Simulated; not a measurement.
**BeSO$_{4}$, first-principles data**

BeSO4:
```cif
data_BeO4S
_chemical_formula_sum 'S1 Be1 O4'
_space_group_name_H-M_alt 'P 1'
_space_group_IT_number 1
_cell_length_a 4.77240
_cell_length_b 4.77240
_cell_length_c 4.77240
_cell_angle_alpha 122.307
_cell_angle_beta 122.307
_cell_angle_gamma 86.048
loop_
_space_group_symop_operation_xyz
  'x, y, z'
loop_
_atom_site_label
_atom_site_type_symbol
_atom_site_fract_x
_atom_site_fract_y
_atom_site_fract_z
_atom_site_occupancy
S1 S 0.00000 0.00000 0.00000 1
Be1 Be 0.75000 0.25000 0.50000 1
O1 O 0.35415 0.99207 0.10620 1
O2 O 0.00793 0.11413 0.36208 1
O3 O 0.88587 0.24795 0.89380 1
O4 O 0.75205 0.64585 0.63792 1
```

Space group I-4 (No. 82); conventional cell a = b = 4.6050 Å, c = 6.9779 Å, α = β = γ = 90.00°.

Method: the unnamed program at the PBE level (PAW). Structure relaxed to zero pressure with the same functional. Other levels are named where they apply.

Cell and energy:

```json
{
 "volume_per_atom": "12.33 Å³",
 "density": "2.36 g/cm³",
 "Formation energy from the elements (no fitted shifts)": "-1.80 eV/atom"
}
```

Electronic structure:

```json
{
  "band_gap": "6.90 eV (indirect)",
  "valence_band_maximum": "at N",
  "conduction_band_minimum": "at Γ",
  "smallest_direct_gap_on_the_standard_path": "7.01 eV",
  "electron_effective_mass": "0.62 mₑ (isotropic)"
}
```

Mechanics:

```json
{
  "Bulk modulus (Birch–Murnaghan fit)": "31.5 GPa",
  "Pressure derivative B′": "2.9"
}
```

The workflow started from an entry of the Crystallography Open Database (COD). Whether it is the stable phase at ambient conditions was not checked. The PBE relaxation kept the symmetry of its start; its stability against distortions is not shown here. The references are the lowest solids computed at this level, not always the standard phases (solids in place of the gases).

Potentials: the later of the program's two PAW sets.
